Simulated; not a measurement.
# La₂Ti₃O₉: La-139 NMR of the central transition

Cell: a computed structure from the Materials Project (it need not be an observed phase), atoms as given.

Space group I23 (No. 197); a = 9.1660 Å.

| site | Wyckoff | site symmetry | x | y | z |
| --- | --- | --- | --- | --- | --- |
| La | 8c | .3. | 0.7017 | 0.2983 | 0.2983 |
| Ti | 12e | 2.. | 0.0000 | 0.3446 | 0.5000 |
| O11 | 24f | 1 | 0.8212 | 0.2129 | 0.5266 |
| O13 | 12d | 2.. | 0.0000 | 0.3585 | 0.0000 |

One atom of each set is listed; the run and its k-mesh use a cell of 28 atoms with edges of 7.94, 7.94, 7.94 Å.

The numbers come from a DFT calculation (r2SCAN, plane waves and PAW, scalar-relativistic, 500 eV cutoff, Γ-centred 4×4×4 k-points, Fermi–Dirac smearing 0.02 eV).

La-139 has I = 7/2 and Q = 206.0 mb (Pyykkö 2018); at 11.7 T its Larmor frequency is ν₀ = 70.9 MHz (from the bare nuclear moment; shielding lowers the observed one by a per cent or two). Only the quadrupole interaction is simulated: positions count from each site's isotropic chemical shift, and shift anisotropy, dipolar and J coupling are left out.

Q: What does the La-139 spectrum (static powder) show for each site?

A: 

```tsv
site	first shell	C_Q (MHz)	η	P_Q (MHz)	δ_QIS (ppm)	breadth (kHz)
La	9 O at 2.49–2.98 Å	143	0.00	143	-10358	3826
```

δ_QIS = −(ν_Q²/30ν₀²)[I(I+1) − 3/4](1 + η²/3) × 10⁶ ppm with ν_Q = 3|C_Q|/[2I(2I−1)]; it falls as 1/B₀² in ppm, and the breadth as 1/B₀ in kHz.

An axis of threefold or higher order runs through La, so V_zz lies along it and η is zero.

The largest force is 0.5 eV/Å, so the atoms aren't at the calculated equilibrium and relaxing them would move these values. Without spin–orbit coupling (the program notes it for La) the gradients can shift by some per cent, and by up to a factor of two, as the program warns.

Cost: the run behind this (28 atoms in its input) took 93 s (wall time) on one thread of Intel Xeon Platinum 8488C (Sapphire Rapids), with a peak memory of 1.6 GiB. Launch command: `dft run input.yaml --threads 1 --pin off --max-ram 2560MiB --backend cpu --events-out ev --progress --plain --runs-dir out`. The host was shared, and the program was a development build.
